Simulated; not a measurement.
Ti (bcc (W type)), relaxed with LDA (plane waves, PAW): a = 3.165 Å, b = 3.165 Å, c = 3.165 Å, α = 90.00°, β = 90.00°, γ = 90.00°.

| Property | Value |
|---|---|
| B₀ by P(V) fit (GPa) | 119 |

Question: The same phase is relaxed and computed with r²SCAN in the same code. What are the cell and these values now?

Answer: a = b = c = 3.252 Å, α = β = γ = 90.00°.

* **B₀ by P(V) fit (GPa)**: 111

Not the usual ambient phase: Ti, bcc (W type). Unstable at this level: Ti, bcc (W type) with LDA; Ti, bcc (W type) with r²SCAN. All cells were relaxed under the symmetry of their starts (and spin orders); stability against distortions was not tested throughout. Named crystals with no word on spin ran without spin polarisation.

Potentials: the earlier of the program's two PAW sets. The files were generated under PBE; for other functionals the program regenerates the frozen cores, and for LDA and PBEsol the local potential too.

The program is a plane-wave DFT code.
